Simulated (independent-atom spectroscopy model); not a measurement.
Calculated: refractive index n = 1 − δ + i β from Henke atomic scattering factors, independent atoms; the tables cover 30 eV to 30 keV.

The intended calculation: Cs₂PbClF₆, density 4.198 g/cm³, photon energy 1486.7 eV.

**Question.** This was typed. What does the program do?

```yaml
formula: Cs6PbClF2
density: 4.198   # g/cm3
photon_energy: 1486.7   # eV
```

**Answer.** It runs and returns δ = 2.670e-04, β = 1.067e-04. The atom counts were typed in reverse order, Cs₆PbClF₂ for Cs₂PbClF₆. The sound input gives δ = 2.790e-04 and β = 8.764e-05.
